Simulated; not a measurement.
Problem. Each is relaxed and computed with an electronic-structure code at the PBEsol level (PAW). Which is the only one with a gap?
A) SrTiO3, cubic perovskite
B) TiC, Pm-3m (Ti on 3c, C on 3d)
C) TiC2, P6/mmm (Ti on 1a, C on 2d)
D) TiSi2, Fddd (Ti on 8b, Si on 16f)

Solution. A, SrTiO3, cubic perovskite. SrTiO3: gap 1.86 eV (indirect); TiC2: metal; TiSi2: metal; TiC: metal. Typed or built starts, not in the databases checked: TiC2, P6/mmm (Ti on 1a, C on 2d); TiC, Pm-3m (Ti on 3c, C on 3d). Not the usual ambient phase: TiC, Pm-3m (Ti on 3c, C on 3d). Unstable at this level: SrTiO3, cubic perovskite; TiC2, P6/mmm (Ti on 1a, C on 2d). All cells were relaxed under the symmetry of their starts (and spin orders); stability against distortions was not tested throughout. Rows with no word on spin ran without spin polarisation. Scalar-relativistic: spin–orbit coupling is off unless named, which matters more the heavier the elements.

Potentials: the earlier of the program's two PAW sets. The files were generated under PBE; for other functionals the program regenerates the frozen cores, and for LDA and PBEsol the local potential too.
